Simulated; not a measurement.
Volume from PBE minus that from PBEsol (% of the latter), each on its own relaxed cell (plane waves, PAW; no spin–orbit coupling, no Hubbard U), by class (classes overlap):

| class | phases | mean | median | mean absolute | 10th percentile | 90th percentile | share above zero (%) |
|---|---|---|---|---|---|---|---|
| elements | 32 | 4.7 | 4.9 | 4.7 | 2.1 | 7.1 | 100 |
| intermetallics | 35 | 3.6 | 3.4 | 3.6 | 2.9 | 4.9 | 97 |
| oxides of main-group metals | 14 | 3.8 | 3.7 | 3.8 | 2.5 | 4.9 | 100 |
| transition-metal oxides | 19 | 3.9 | 3.6 | 3.9 | 3.1 | 5.2 | 100 |
| sulfides, selenides and tellurides | 13 | 4.5 | 5.0 | 4.5 | 2.8 | 6.0 | 100 |
| nitrides | 22 | 2.8 | 3.1 | 2.8 | 1.7 | 3.9 | 100 |
| phosphides, arsenides and antimonides | 14 | 3.7 | 3.4 | 3.7 | 2.3 | 5.1 | 100 |
| carbides, borides and silicides | 26 | 2.7 | 2.8 | 2.7 | 1.6 | 3.3 | 100 |
| magnetic crystals | 13 | 4.2 | 3.9 | 4.2 | 3.4 | 5.3 | 100 |
| crystals with elements from indium on | 70 | 4.0 | 3.7 | 4.0 | 2.8 | 5.7 | 99 |
| all crystals | 182 | 3.7 | 3.4 | 3.7 | 2.0 | 5.5 | 99 |

Some cases that may be named, with their rank among the 182 from the lowest: AlIr, Cmcm (Al on 4c, Ir on 4c) -0.8 % (rank 1; the two functionals ended in unlike minima, with Al and Ir in swapped positions, so this is not the change of one structure's volume); Be, fcc (Cu type) 1.0 % (rank 2); InMo2C, P6_3/mmc (In on 2d, Mo on 4f, C on 2a) 3.4 % (rank 90); Ir, diamond 3.4 % (rank 91); In, diamond 8.0 % (rank 181); Zn, diamond 9.8 % (rank 182).

The phases are those computed here, among them hypothetical ones such as diamond-type Ir, In and Zn that are not the elements' ground states, not a balanced benchmark, and neither functional is the truth. Pairs that end in unlike spin orders or unlike minima (c/a over 6 % apart, 30 % for weakly bound crystals), magnets with 4f shells, solids of gases and phases set aside for tests are left out. The test by c/a misses AlIr, which stays in the table and gives its only value below zero.

13 of the phases carry moments, in the orders computed and without U.

Typed or built starts, not in the databases checked: AlIr, Cmcm (Al on 4c, Ir on 4c); Be, fcc (Cu type); Ir, diamond; InMo2C, P6_3/mmc (In on 2d, Mo on 4f, C on 2a); In, diamond; Zn, diamond. Not the usual ambient phase: Be, fcc (Cu type); Ir, diamond; In, diamond; Zn, diamond. Unstable at this level: In, diamond with PBEsol; Zn, diamond with PBEsol. All cells were relaxed under the symmetry of their starts (and spin orders); stability against distortions was not tested throughout. Named crystals with no word on spin ran without spin polarisation. Spin–orbit coupling is left out wherever it is not named.

Potentials: the earlier of the program's two PAW sets. The files were generated under PBE; for other functionals the program regenerates the frozen cores, and for LDA and PBEsol the local potential too.

The program is a plane-wave DFT code.
